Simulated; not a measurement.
CaZn₂P₂:
```xyz
5
Lattice="4.0420 0.0000 0.0000 -2.0210 3.5004 0.0000 0.0000 0.0000 6.8367" Properties=species:S:1:pos:R:3 pbc="T T T"
Zn     0.0000     2.3336     4.3333
Zn     2.0210     1.1668     2.5034
P      0.0000     2.3336     1.7904
P      2.0210     1.1668     5.0463
Ca     0.0000     0.0000     0.0000
```

Relaxed with PBE. Special points in fractions of this cell's reciprocal vectors: Γ (0.000, 0.000, 0.000); M (0.500, 0.000, 0.000); K (0.333, 0.333, 0.000); A (0.000, 0.000, 0.500); L (0.500, 0.000, 0.500); H (0.333, 0.333, 0.500).

Question: List the band energies nearest the valence-band maximum at these points for PBE in a plane-wave PAW code.

Answer: In eV from the valence-band maximum; about four levels below and three above (degenerate sets whole), none deeper than 8.9 eV; points with the same levels are listed once.

| k | below | above |
|---|---|---|
| Γ | -1.31 -1.31 -0.06 0.00 0.00 | 0.99 1.71 2.27 |
| M | -3.12 -2.44 -2.21 -1.46 | 0.87 2.88 2.93 |
| K | -4.38 -2.46 -2.46 -2.33 | 2.96 3.24 3.24 |
| A | -0.82 -0.82 -0.74 -0.74 | 1.05 2.20 2.76 2.76 |
| L | -2.66 -2.59 -1.22 -1.16 | 1.21 1.83 2.40 |
| H | -4.01 -2.94 -1.84 -1.84 | 2.11 2.11 4.00 |

Space group P-3m1. The workflow started from an entry of the Crystallography Open Database (COD). Its standing as an ambient phase is unchecked. Symmetry was held in the PBE relaxation; whether a distortion lowers the energy is not shown.

Potentials: the later of the program's two PAW sets.
